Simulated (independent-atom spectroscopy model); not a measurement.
# X-ray reflectivity of TiO₂ / Bi₂Se₃ / GaN

Simulated: specular X-ray reflectivity by Parratt recursion with Névot-Croce roughness and Henke factors; no beam divergence or background; θ is the grazing angle of incidence, not 2θ. Photon energy 8047.8 eV; layers from the top.

| layer | density (g/cm³) | thickness (nm) | roughness of its top (nm) |
| --- | --- | --- | --- |
| TiO₂ | 3.85 | 16.6 | 0.11 |
| Bi₂Se₃ | 6.28 | 40.5 | 0.18 |
| GaN | 6.15 | substrate | 0.4 |

```tsv
θ (°)	log₁₀ R
0.07	-0.01
0.09	-0.01
0.11	-0.02
0.13	-0.02
0.15	-0.03
0.17	-0.03
0.19	-0.04
0.21	-0.05
0.23	-0.06
0.25	-0.08
0.27	-0.12
0.29	-0.22
0.31	-0.71
0.33	-1.75
0.35	-1.04
0.37	-1.05
0.39	-1.12
0.41	-1.38
0.43	-1.52
0.45	-1.86
0.47	-2.32
0.49	-2.35
0.51	-2.53
0.53	-2.31
0.55	-2.11
0.57	-2.16
0.59	-2.19
0.61	-2.15
0.63	-2.26
0.65	-2.51
0.67	-2.64
0.69	-2.76
0.71	-3.13
0.73	-3.26
0.75	-3.02
0.77	-3.01
0.79	-2.98
0.81	-2.80
0.83	-2.76
0.85	-2.87
```

The reflectivity stays below one half from 0.31° on. Away from its ends the grid shows 4 minima deeper than 0.02 in log₁₀ R, and log₁₀ R is -2.9 at 0.85°. Above the critical angle this step would barely resolve the fastest fringes.
